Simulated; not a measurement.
Given:

WO₃:
```cif
data_O12W4
_chemical_formula_sum 'W4 O12'
_space_group_name_H-M_alt 'P 1'
_space_group_IT_number 1
_cell_length_a 5.24918
_cell_length_b 5.24918
_cell_length_c 7.87004
_cell_angle_alpha 90.000
_cell_angle_beta 90.000
_cell_angle_gamma 90.000
loop_
_space_group_symop_operation_xyz
  'x, y, z'
loop_
_atom_site_label
_atom_site_type_symbol
_atom_site_fract_x
_atom_site_fract_y
_atom_site_fract_z
_atom_site_occupancy
W1 W 0.00000 0.50000 0.21702 1
W2 W 0.50000 0.00000 0.28298 1
W3 W 0.50000 0.00000 0.78298 1
W4 W 0.00000 0.50000 0.71702 1
O1 O 0.28988 0.28988 0.75000 1
O2 O 0.21012 0.78988 0.75000 1
O3 O 0.71012 0.71012 0.75000 1
O4 O 0.78988 0.21012 0.75000 1
O5 O 0.21012 0.21012 0.25000 1
O6 O 0.28988 0.71012 0.25000 1
O7 O 0.78988 0.78988 0.25000 1
O8 O 0.71012 0.28988 0.25000 1
O9 O 0.00000 0.50000 0.99410 1
O10 O 0.50000 0.00000 0.50590 1
O11 O 0.50000 0.00000 0.00590 1
O12 O 0.00000 0.50000 0.49410 1
```

This is the PBEsol-relaxed structure.

Problem. All from the unnamed program at the PBEsol level (PAW), unless another level is named. Estimate the Bader charges.

Solution. W +3.04, O -1.04 to -0.96 e.

Space group P4/ncc. The workflow started from a Materials Project entry (that database holds measured and hypothetical structures alike); the Crystallography Open Database files this formula in space group No. 130, but the cells were not matched. Whether it is the stable phase at ambient conditions was not checked. The PBEsol relaxation kept the symmetry of its start; its stability against distortions is not shown here. The run is not spin-polarised. No Hubbard U is applied. Spin–orbit coupling is left out wherever it is not named.

Potentials: the later of the program's two PAW sets.
